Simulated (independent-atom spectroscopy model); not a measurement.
Simulated: angle-resolved photoelectron peak ratio of a uniform film on a substrate, with effective attenuation lengths from TPP-2M inelastic mean free paths (nominal band gaps) corrected for elastic scattering by the single-scattering albedo, Dirac-Hartree-Slater cross sections, magic-angle geometry in the dipole approximation. Angles are from the surface normal. Film BaTiO₃ (5.9 g/cm³) on MgO (3.58 g/cm³), photon energy 1486.7 eV, peaks Ba 3d5/2 (film) and Mg 1s (substrate).

Attenuation lengths: 1.19 nm for the film peak in the film, 0.458 nm for the substrate peak in the film and 0.545 nm in the substrate.

**Question.** The model is R = R∞·[1 − exp(−d/(L_f cos θ))]/exp(−d/(L_s cos θ)), with L_f and L_s the lengths of the film and substrate peaks in the film, and R∞ = 1.377 the ratio of the two bulk signals. How thick is the film?

```tsv
emission angle (°)	film/substrate ratio
0	15.7
10	16.5
20	19.5
30	26.2
40	42.7
45	60.2
50	93.4
55	166
```

**Answer.** d = 1.3 nm. At normal emission 1 − exp(−d/L_f) = 0.665 and exp(−d/L_s) = 0.0584, which gives R ≈ 15.7.
